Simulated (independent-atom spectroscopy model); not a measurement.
## CaSn₂O₅: ion backscattering

Material: CaSn₂O₅, density 5.003 g/cm³ (from a DFT-relaxed cell). Simulated ion backscattering from a thin film (Rutherford cross sections with L'Ecuyer screening, mean atomic weights, no energy loss or resonances); ideal resolution, and atoms about as light as the ion give no peak.

Conditions: 2 MeV ⁴He ions, scattering angle 170°.

```
energy (keV)  assignment  relative intensity  kinematic factor  cross section (b/sr)
         725           O                 5.7            0.3625                0.0741
        1344          Ca                 7.9            0.6718                 0.515
        1749          Sn               100.0            0.8747                  3.25
```
